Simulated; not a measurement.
GaP:
```xyz
2
Lattice="0.0000 2.7530 2.7530 2.7530 0.0000 2.7530 2.7530 2.7530 0.0000" Properties=species:S:1:pos:R:3 pbc="T T T"
P      4.1295     4.1295     4.1295
Ga     0.0000     0.0000     0.0000
```

This is the PBE-relaxed structure.

All from DFT-PBE with PAW potentials, unless another level is named. Predict the largest static χ(2) component.

140 pm/V.

Next, the electronic dielectric constant ε∞ (DFPT)?

10.6.

And the Bader charges?

P -0.84, Ga +0.84 e.

Predict the static dielectric constant ε0 (ions relaxed, cell fixed).

12.9.

Next, the Born charges (a third of the trace)?

P -2.20, Ga +2.20 e.

Space group F-43m (zinc blende). The PBE relaxation kept the symmetry of its start; phonons on a q-mesh show no instability. Spin–orbit coupling is left out wherever it is not named.

Potentials: the later of the program's two PAW sets.
